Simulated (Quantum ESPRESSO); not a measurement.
# Electric field gradients in B

```yaml
crystal:
  lattice:
    - [2.45895, 1.41968, 4.19350]
    - [-2.45895, 1.41968, 4.19350]
    - [0.00000, -2.83935, 4.19350]
  atoms:
    - { symbol: B, position: [0.01011, 0.65423, 0.01011] }
    - { symbol: B, position: [0.01011, 0.01011, 0.65423] }
    - { symbol: B, position: [0.65423, 0.01011, 0.01011] }
    - { symbol: B, position: [0.98989, 0.34577, 0.98989] }
    - { symbol: B, position: [0.34577, 0.98989, 0.98989] }
    - { symbol: B, position: [0.98989, 0.98989, 0.34577] }
    - { symbol: B, position: [0.22071, 0.63112, 0.22071] }
    - { symbol: B, position: [0.22071, 0.22071, 0.63112] }
    - { symbol: B, position: [0.63112, 0.22071, 0.22071] }
    - { symbol: B, position: [0.77929, 0.36888, 0.77929] }
    - { symbol: B, position: [0.36888, 0.77929, 0.77929] }
    - { symbol: B, position: [0.77929, 0.77929, 0.36888] }
```
The cell was made here from an entry of the Crystallography Open Database (unchecked): atoms relaxed with PBE in the measured cell (PBE without dispersion, pw.x of a modified build of Quantum ESPRESSO, symmetry kept).  Stability against distortions was not tested.

Computed: field gradients by PBE PAW (JTH datasets; density from pw.x of Quantum ESPRESSO, gradients reconstructed from it by a script), 20 Ha, k-mesh 6×6×6 through Γ.

| site | site symmetry | Vzz (10²¹ V/m²) | η_Q | ∣C_Q∣ (MHz) |
|---|---|---|---|---|
| B1 (atoms 1, 2, 3, 4, 5, 6) | m | -1.65 | 0.20 | 1.62 (¹¹B) |
| B2 (atoms 7, 8, 9, 10, 11, 12) | m | 0.85 | 0.40 | 0.83 (¹¹B) |

Quadrupole moments taken as inputs (sizes, barn, from the tables of PySCF and pymatgen): ¹¹B 0.0406.

Principal values are ordered |Vxx| ≤ |Vyy| ≤ |Vzz|, η = (Vxx − Vyy)/Vzz, and C_Q = eQVzz/h is given by its size. Cores are frozen. Against all-electron runs on small test molecules, this scheme's |Vzz| missed by +19 % on B.
